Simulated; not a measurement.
FeS$_{2}$:
```
CELL_PARAMETERS angstrom
      4.33451     0.00000     0.00000
      0.00000     5.29429     0.00000
      0.00000     0.00000     3.31984
ATOMIC_POSITIONS crystal
  Fe 0.50000 0.50000 0.50000
  Fe 0.00000 0.00000 0.00000
  S  0.29219 0.87391 0.50000
  S  0.70781 0.12609 0.50000
  S  0.79219 0.62609 0.00000
  S  0.20781 0.37391 0.00000
```

This is the LDA-relaxed structure. x, y and z are the axes in which the lattice vectors are written.

Question: All from the unnamed program at the LDA level (PAW), unless another level is named. Give the electronic dielectric constant ε∞ (DFPT).

Answer: 21.4 (xx), 20.1 (yy), 18.7 (zz).

Question: Predict the Born charges (a third of the trace).

Answer: Fe -5.01, S +2.51 e.

Question: Next, the static dielectric constant ε0 (ions relaxed, cell fixed)?

Answer: 29.3 (xx), 28.8 (yy), 22.9 (zz).

Space group Pnnm. The LDA relaxation kept the symmetry of its start; phonons on a q-mesh show no instability. No spin polarisation was allowed.

Potentials: the later of the program's two PAW sets.
